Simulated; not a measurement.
TaSnO3:
```
TaSnO3
1.0
    4.02616     0.00000     0.00000
    0.00000     4.02616     0.00000
    0.00000     0.00000     4.02296
Ta Sn O
1 1 3
Cartesian
  2.01308   2.01308   2.15777
  0.00000   0.00000   0.24919
  0.00000   2.01308   2.12733
  2.01308   0.00000   2.12733
  2.01308   2.01308   0.13798
```

Relaxed with PBEsol. Special points in fractions of this cell's reciprocal vectors: Γ (0.000, 0.000, 0.000); X (0.000, 0.500, 0.000); M (0.500, 0.500, 0.000); Z (0.000, 0.000, 0.500); R (0.000, 0.500, 0.500); A (0.500, 0.500, 0.500).

Q: List the band energies nearest the Fermi level at these points for PBEsol in a plane-wave PAW code.

A: In eV from the Fermi level; about four levels below and three above (degenerate sets whole), none deeper than 8.9 eV; points with the same levels are listed once.

| k | below | above |
|---|---|---|
| Γ | -4.41 -0.82 -0.80 -0.80 | 3.31 3.44 3.44 |
| X | -4.43 -4.43 -2.83 -0.79 -0.71 | 1.50 1.51 3.05 |
| M | -6.15 -6.15 -5.12 -4.08 -3.77 | 1.19 1.31 1.31 |
| Z | -4.45 -4.45 -2.84 -0.85 -0.74 | 1.52 1.52 3.06 3.06 |
| R | -6.26 -5.15 -4.06 -3.74 | 1.17 1.30 1.32 |
| A | -6.99 -3.77 -3.74 -3.74 | 2.37 2.38 2.38 |

Space group P4mm. The start of the workflow was typed in or built on a structure type; neither database checked (COD, Materials Project) lists it. COD files the formula under space group No. 221. Its standing as an ambient phase is unchecked. The PBEsol relaxation kept the symmetry of its start; phonons show weakly imaginary modes. The run is not spin-polarised. The volume moved by -17 % from the start of the relaxation. With an odd number of electrons in the cell and no spin polarisation, the count alone makes it a metal. Spin–orbit coupling is left out wherever it is not named.

Potentials: the earlier of the program's two PAW sets. The files were generated under PBE; for other functionals the program regenerates the frozen cores, and for LDA and PBEsol the local potential too.
